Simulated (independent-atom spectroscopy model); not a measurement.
# Electron backscattering and penetration of MnCr₂Se₃S

Material: MnCr₂Se₃S, density 5.064 g/cm³ (from a DFT-relaxed cell). Monte Carlo simulation with 6000 electron tracks, free-atom Dirac elastic cross sections and the Joy-Luo stopping power; no straggling, secondaries or channelling.

Beam tilt 70° from the normal.

| beam (keV) | backscatter coefficient | mean exit energy / beam energy | depth holding 99 % of tracks (nm) | median deposition depth (nm) | radius holding 90 % of exits (nm) |
| --- | --- | --- | --- | --- | --- |
| 3 | 0.56 | 0.77 | 75 | 17 | 50 |
| 10 | 0.58 | 0.81 | 510 | 130 | 320 |
| 50 | 0.58 | 0.82 | 7700 | 2000 | 4700 |

Run: 0.99 s of CPU time on 1 thread of Intel(R) Xeon(R) Processor @ 2.60GHz (shared host), peak memory 0.87 GiB.
